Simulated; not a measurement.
The relaxed structure here is a generated cell of BP: the first start was made by placing the elements on the sites of a structure type, and the end was not matched to a known phase here, so it may be hypothetical. Known forms of BP include space group No. 216.

A relaxed structure of BP. Space group P4₂/mmc (No. 131). Computed with PBE (plane waves to 420 eV, PAW, scalar-relativistic).

```xyz
8
Lattice="3.0986 0.0000 0.0000 0.0000 3.0986 0.0000 0.0000 0.0000 10.0414" Properties=species:S:1:pos:R:3 pbc="T T T"
B      0.0000     0.0000     5.0207
B      0.0000     0.0000     0.0000
B      1.5493     1.5493     7.5310
B      1.5493     1.5493     2.5103
P      0.0000     1.5493     6.3662
P      1.5493     0.0000     1.3455
P      1.5493     0.0000     8.6959
P      0.0000     1.5493     3.6752
```

For BP, the volume per atom is 12.05 Å³, the band gap comes out as no gap (metallic) and the density of states at the Fermi level comes out as about 0.39 states/eV/atom (0.05 eV Fermi–Dirac broadening, 15×15×5 k-mesh). The shortest distances is B–P 1.94 Å; P–P 2.69 Å; B–B 3.10 Å and the k-mesh is 15×15×5.

Band energies at high-symmetry points (eV from the Fermi level; labels of this space group; no spin-orbit coupling), from −5 eV up to 2.5 eV:

```json
[
 {"point": "Γ", "energies": "-4.91 -3.73 -3.73 -2.85 -2.85 -2.21 -2.21 -1.21 1.60 1.60 1.60 1.60 1.64 2.19"},
 {"point": "X", "energies": "-2.87 -2.30 -1.90 -1.67 -1.12 -0.29 1.46 1.69"},
 {"point": "M", "energies": "-4.80 -1.66 -1.66 -1.65 -1.65 -0.11 1.09"},
 {"point": "Z", "energies": "-3.60 -3.60 -3.25 -3.25 -2.46 -2.46 -1.73 -1.73 0.35 0.35 1.92 1.92 2.39 2.39"},
 {"point": "R", "energies": "-4.97 -3.94 -2.54 -2.30 -1.90 -1.68 0.99 1.65 2.38"},
 {"point": "A", "energies": "-2.50 -2.50 -0.45 -0.45 1.15 1.15 2.19 2.19"}
]
```

No spin polarisation in the result.

The run could not lose the symmetry of its start: the end is stationary, and may be a saddle point rather than a minimum.

It was reached from a disturbed copy of a C2/c (No. 15) cell, against which it lies -0.41 eV/atom.
